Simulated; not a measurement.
**ThSi (CsCl-type structure)**

Computed with an electronic-structure code (plane waves, PAW, 420 eV cutoff): PBEsol, scalar-relativistic, no spin polarisation, Γ-centred 10×10×10 mesh, 0.05 eV Gaussian smearing; PAW files: the program's generated set soft_2.

```yaml
crystal:
  lattice:
    - [3.58784, 0.00000, 0.00000]
    - [0.00000, 3.58784, 0.00000]
    - [0.00000, 0.00000, 3.58784]
  atoms:
    - { symbol: Th, position: [0.00000, 0.00000, 0.00000] }
    - { symbol: Si, position: [0.50000, 0.50000, 0.50000] }
```

This is a trial structure; measured cells of the compound in the Crystallography Open Database are in space group Pnma.

The cell above was scaled in volume, its shape and atoms being fixed by the lattice's symmetry. Energies are counted from the cell above.

Cell and atoms are those of this level's equilibrium.

```csv
V (Å³/atom),ΔE (meV/atom),P from the stress (GPa)
22.169,11.60,4.14
22.631,2.80,1.96
23.092,0.00,-0.03
23.554,2.67,-1.85
24.016,10.36,-3.50
```

**Question.** Do the energies and the pressures agree? Compare −ΔE/ΔV between neighbouring points (1 meV/Å³ = 0.1602 GPa) with the mean of their pressures.

**Answer.** 
| interval (Å³/atom) | −ΔE/ΔV (GPa) | mean P (GPa) |
| --- | --- | --- |
| 22.17 to 22.63 | 3.1 | 3.0 |
| 22.63 to 23.09 | 1.0 | 1.0 |
| 23.09 to 23.55 | -0.9 | -0.9 |
| 23.55 to 24.02 | -2.7 | -2.7 |
They differ by 0.01 GPa at most.

**Question.** What do the two routes give for V0, B0 and B0′?

**Answer.** A third-order Birch–Murnaghan fit of the energies: V0 = 23.09 Å³/atom, B0 = 95 GPa, B0′ = 3.5. A polynomial of P in ln V, with B = −dP/d ln V at P = 0: V0 = 23.09 Å³/atom, B0 = 95 GPa, B0′ = 3.5.

B0·V0 = 95.0 GPa × 23.09 Å³ = 13.69 eV/atom sets the scale: near the minimum ΔE ≈ ½ B0 V0 x², with x = V/V0 − 1, and a pressure of 0.9 GPa squeezes the volume by about 1 %. At the ends of the curve: x = −4.0 % predicts 10.9 meV/atom and the run gives 11.6; x = +4.0 % predicts 11.0 meV/atom and the run gives 10.4. The lopsidedness is anharmonic: atoms resist being pushed together more than being pulled apart.

Spin–orbit coupling, which matters for such heavy elements, is left out. A displaced or strained copy of the relaxed cell lay 1.6 meV/atom lower, so the structure isn't a true minimum at this level, unless the mesh, which matters in a metal, makes it so.

Time and hardware: 6 of the runs behind this (PBEsol single point; inputs of 2 atoms) needed 1.2 to 2.9 s of wall time each (median 1.2 s), on 4 threads (processor not recorded). The program was a development build.
